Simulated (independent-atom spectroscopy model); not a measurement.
**Simulated characterisation of YNb₆Sn₆**

Density 8.293 g/cm³ (from a cell in the Crystallography Open Database); formula mass 1360 g/mol; mass fractions Y 6.5 %, Nb 41.0 %, Sn 52.4 %.

**Electron backscattering and penetration.** Simulated by single-scattering Monte Carlo in a thick homogeneous target (6000 tracks per energy, so values carry statistical noise): Dirac partial-wave elastic cross sections of free atoms and continuous slowing down by the Joy-Luo formula, without straggling or secondary electrons. Tracks are followed down to 3 % of the beam energy or 100 eV, whichever is larger.

Beam tilt 0° from the normal.

| beam (keV) | backscatter coefficient | mean exit energy / beam energy | depth holding 99 % of tracks (nm) | median deposition depth (nm) | radius holding 90 % of exits (nm) |
| --- | --- | --- | --- | --- | --- |
| 3 | 0.38 | 0.73 | 64 | 18 | 28 |
| 15 | 0.39 | 0.72 | 720 | 210 | 390 |
| 50 | 0.39 | 0.73 | 5000 | 1500 | 2800 |

**Microprobe k-ratios.** Simulated microprobe data: single-scattering Monte Carlo (8000 tracks, Dirac elastic cross sections, Joy-Luo stopping), k-ratios against notional pure-element standards, absorption on the way out, no fluorescence or Coster-Kronig feeding. H to Be give no line.

Beam 15 keV at normal incidence, take-off angle 40°.

```csv
line,mass share (%),k-ratio,k / mass fraction,escaping fraction,mean depth (nm)
Y Lα,6.5,0.0583,0.89,0.70,210
Nb Lα,41.0,0.376,0.92,0.74,210
Sn Lα,52.4,0.463,0.88,0.82,190
```

Of two timed runs behind this (inputs of 13 atoms), the shorter took 0.83 s of wall time and the longer 3.6 s, on one thread of Intel Xeon at 2.6 GHz (Ice Lake). The hosts were shared with other jobs, which can slow a run.
